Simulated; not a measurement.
Given:

BeSnN2:
```
CELL_PARAMETERS angstrom
      1.50822     0.87077     4.75354
     -1.50822     0.87077     4.75354
      0.00000    -1.74154     4.75354
ATOMIC_POSITIONS crystal
  Be 0.00000 0.00000 0.00000
  Sn 0.50000 0.50000 0.50000
  N  0.74316 0.74316 0.74316
  N  0.25684 0.25684 0.25684
```

This is the LDA-relaxed structure.

All from DFT-LDA with PAW potentials, unless another level is named.

Give the electronic dielectric constant ε∞ (DFPT).

7.87 (xx = yy), 7.59 (zz).

Predict the Born charges (a third of the trace).

Be +2.86, Sn +3.87, N -3.37 e.

Space group R-3m. The start of the workflow was typed in or built on a structure type; neither database checked (COD, Materials Project) lists it. Its standing as an ambient phase is unchecked. The cell was relaxed with LDA under the symmetry of its start. At this level the phase is dynamically unstable (imaginary phonons). Spin–orbit coupling is left out wherever it is not named.

Potentials: the earlier of the program's two PAW sets. The files were generated under PBE; for other functionals the program regenerates the frozen cores, and for LDA and PBEsol the local potential too.
